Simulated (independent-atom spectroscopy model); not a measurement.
Ion backscattering of LiCrCO₄

Material: LiCrCO₄, density 3.295 g/cm³ (from a DFT-relaxed cell). Calculated for a thin film: kinematic factor at the mean atomic weight, Rutherford cross section in the laboratory frame with L'Ecuyer screening, area = atoms × cross section. Energy loss, isotope splitting and nuclear resonances are left out, resolution is ideal, and atoms about as light as the ion give no peak.

Conditions: 2.3 MeV ⁴He ions, scattering angle 150°.

```
energy (keV)  assignment  relative intensity  kinematic factor  cross section (b/sr)
         194          Li                0.77            0.0844               0.00493
         629           C                 5.2            0.2736                0.0329
         885           O                40.2            0.3848                0.0643
        1725          Cr               100.0            0.7498                 0.640
```

Problem. How do the shares of the listed intensity compare with the atomic fractions?

Solution. Cr: 68.4 % of the intensity, 14.3 % of the atoms; O: 27.5 % of the intensity, 57.1 % of the atoms; C: 3.5 % of the intensity, 14.3 % of the atoms; Li: 0.5 % of the intensity, 14.3 % of the atoms. The Rutherford cross section grows roughly as Z².
